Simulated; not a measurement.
# Relaxing a structure of MgB$_{2}$

The start is a relaxed MgB2 cell displaced along its unstable phonon at q = (0, 0, ½) of its primitive reciprocal cell (247i cm⁻¹), largest move 0.15 Å. The structure is fully relaxed (lattice and positions, P = 0) with PBE (plane waves to 420 eV, PAW, scalar-relativistic). The first steps use a coarse 12×12×2 k-mesh.

Starting cell:
```
CELL_PARAMETERS angstrom
      3.10063     0.00000     0.00000
     -1.55032     2.68523     0.00000
      0.00000     0.00000    16.12858
ATOMIC_POSITIONS crystal
  B  0.36126 0.72253 0.05918
  B  0.30540 0.61081 0.55918
  B  0.69460 0.38919 0.05918
  B  0.63874 0.27747 0.55918
  B  0.69460 0.38919 0.44082
  B  0.63874 0.27747 0.94082
  B  0.36126 0.72253 0.44082
  B  0.30540 0.61081 0.94082
  Mg 0.00964 0.01927 0.15884
  Mg 0.99036 0.98073 0.65884
  Mg 0.00964 0.01927 0.34116
  Mg 0.99036 0.98073 0.84116
```

Task: Which atoms feel the largest initial force, and how large is it?

Result: 0.56 eV/Å, on B1, B4, B6, B7 (atoms numbered as listed).

Task: How do the shortest distances between atoms change?

Result: The closest pairs of elements (up to four, under 3.6 Å), start → end: B–B 1.79 → 1.77 Å; B–Mg 2.33 → 2.41 Å; Mg–Mg 2.94 → 2.87 Å.

Task: Write out the relaxed structure.

Result: 
```cif
data_B16Mg8
_chemical_formula_sum 'B16 Mg8'
_space_group_name_H-M_alt 'Cmcm'
_space_group_IT_number 63
_space_group_name_Hall '-C 2c 2'
_cell_length_a 3.06720
_cell_length_b 5.48866
_cell_length_c 15.62013
_cell_angle_alpha 90.000
_cell_angle_beta 90.000
_cell_angle_gamma 90.000
loop_
_space_group_symop_operation_xyz
  'x, y, z'
  '-x, -y, -z'
  '-x, -y, z+1/2'
  'x, y, -z+1/2'
  'x, -y, -z'
  '-x, y, z'
  '-x, y, -z+1/2'
  'x, -y, z+1/2'
  'x+1/2, y+1/2, z'
  '-x+1/2, -y+1/2, -z'
  '-x+1/2, -y+1/2, z+1/2'
  'x+1/2, y+1/2, -z+1/2'
  'x+1/2, -y+1/2, -z'
  '-x+1/2, y+1/2, z'
  '-x+1/2, y+1/2, -z+1/2'
  'x+1/2, -y+1/2, z+1/2'
loop_
_atom_site_label
_atom_site_type_symbol
_atom_site_symmetry_multiplicity
_atom_site_Wyckoff_symbol
_atom_site_fract_x
_atom_site_fract_y
_atom_site_fract_z
_atom_site_occupancy
B1 B 8 f 0.00000 0.41370 0.05200 1
B2 B 8 f 0.00000 0.73613 0.04975 1
Mg1 Mg 8 f 0.00000 0.06502 0.15814 1
```
(The calculation used a cell of 12 atoms; values per cell refer to that cell.)

Final values are on a 17×17×3 k-mesh of the relaxed cell. No spin polarisation in the result.

The run could not lose the symmetry of its start, so the end can be a saddle point.

Of the parent cell (P6/mmm (No. 191)): The first start was generated by placing the elements on the sites of a structure type. A measured structure of MgB2 has the same space group, P6/mmm (No. 191); the sites were not compared with it.

The relaxed structure here is a generated cell of MgB2: the first start was made by placing the elements on the sites of a structure type, and the end was not matched to a known phase here, so it may be hypothetical. Known forms of MgB2 include space group No. 191.
